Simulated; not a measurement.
## Energy ranking of TbPb3 structures

These are results of an electronic-structure code, DFT PBE, scalar-relativistic, plane waves, PAW, and for the lanthanide a 4f-in-core norm-conserving potential, not measurements. Settings: cutoff 690 eV, Γ-centred meshes spaced at most about 0.3 Å⁻¹, and about 0.25 Å⁻¹ or finer for metals (2π included), Gaussian smearing. No spin polarisation.

The zero of energy is the elements' standard structures at the same level; no fitted shifts are applied.

All energies are static (0 K, no zero-point motion). Only the structures computed here compete, so a lower one can exist. For metals, differences of a few meV/atom aren't resolved. Spin–orbit coupling, which can matter for Pb, is left out.

Invented guesses and database cells were relaxed alike, and ends that match in structure were merged. ΔE counts from the first row. Coordination counts all near atoms (those within 1.25 times the shortest distance at each site). The ends were matched against large subsets of the Crystallography Open Database and the Materials Project, so a missing match doesn't prove that a structure is unreported.

```
#                reached from               type and space group  atoms  Å³/atom  coordination  ΔE (meV/atom)  gap on mesh (eV)  in databases
1  a cell as deposited in COD      Cu3Au (L1_2), Pm-3m (No. 221)      4     29.3  Tb 12, Pb 12              0              0.00           COD
2       Na3Ca type (P6_3/mmc)  Ni3Sn (D0_19), P6_3/mmc (No. 194)      8     29.7  Tb 12, Pb 12             26              0.00      no match
3          Pr3Y type (I4/mmm)    TiAl3 (D0_22), I4/mmm (No. 139)      4     29.5  Tb 12, Pb 12             34              0.00      no match
4                 random cell                   P4/mmm (No. 123)      4     30.1  Tb 10, Pb 10             73              0.00      no match
```

The lowest: Space group Pm-3m (No. 221), cubic, a = 4.895 Å. Around Tb lie 12 Pb at 3.46 Å; Pb is surrounded by 4 Tb at 3.46 Å and 8 Pb at 3.46 Å. Its energy over the elements is −0.29 eV/atom. It is a structure that the Crystallography Open Database (COD) lists.

```
CELL_PARAMETERS angstrom
4.89467 0.00000 0.00000
0.00000 4.89467 0.00000
0.00000 0.00000 4.89467
ATOMIC_POSITIONS crystal
Tb 0.00000 0.00000 0.00000
Pb 0.00000 0.50000 0.50000
Pb 0.50000 0.00000 0.50000
Pb 0.50000 0.50000 0.00000
```

The second: Space group P6_3/mmc (No. 194), hexagonal, a = 6.742 Å, c = 6.028 Å. Tb is surrounded by 6 Pb at 3.37 Å and 6 Pb at 3.58 Å; around Pb lie 4 Pb at 3.36–3.39 Å, 2 Tb at 3.37 Å, 2 Tb at 3.58 Å and 4 Pb at 3.59 Å. Counting all near atoms, the first and the second both have Tb 12, Pb 12. Cells relaxed within their symmetry can be saddle points. Some types were kept out of the candidates beforehand, so the set may lack a known form.

The lanthanide is trivalent by construction, without f bands, f moments or other valences. The reference runs of the other elements, and any phases without the lanthanide, used 420 eV, which shifts energies against them by under 10 meV/atom. The lanthanide's reference is the lowest of its hcp, dhcp and fcc cells.
